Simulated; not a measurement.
# FSi₂ as a free-standing sheet: computed properties

FSi2:
```yaml
crystal:
  lattice:
    - [3.90345, 0.00000, 0.00000]
    - [-1.95172, 3.38048, 0.00000]
    - [0.00000, 0.00000, 40.00000]
  atoms:
    - { symbol: Si, position: [0.66667, 0.33333, 0.45183] }
    - { symbol: Si, position: [0.00000, 0.00000, 0.47045] }
    - { symbol: Si, position: [0.00000, 0.00000, 0.52955] }
    - { symbol: Si, position: [0.33333, 0.66667, 0.54817] }
    - { symbol: F, position: [0.66667, 0.33333, 0.41130] }
    - { symbol: F, position: [0.33333, 0.66667, 0.58870] }
```
The layer is periodic in x and y and isolated along z.

Method: DFT-PBE with PAW potentials. Lattice and atoms are relaxed at this level; other levels are named.

### Structure

```
Quantity                                     Value
-------------------------------------  -----------
In-plane lattice                       a = 3.903 Å
Distance between the outermost nuclei       7.10 Å
```

### Electronic structure

```
Quantity                                                                   Value
---------------------------------------  ---------------------------------------
Band gap                                                      1.13 eV (indirect)
Valence-band maximum                                                        at Γ
Conduction-band minimum                  at M to within 0.1 meV (flat along Γ–M)
Ionisation potential (Kohn–Sham)                                         6.54 eV
Electron affinity (Kohn–Sham)                                            5.41 eV
Hole effective mass, in the valley at Γ         band 1: 0.91 mₑ; band 2: 0.13 mₑ
```

Space group P-3m1 (diamond (111) sheet of 2 bilayers). The layer was typed in or built on a layer type; whether it exists free-standing was not checked. The PBE relaxation kept the symmetry of its start; its stability against distortions is not shown here.

Potentials: the later of the program's two PAW sets.
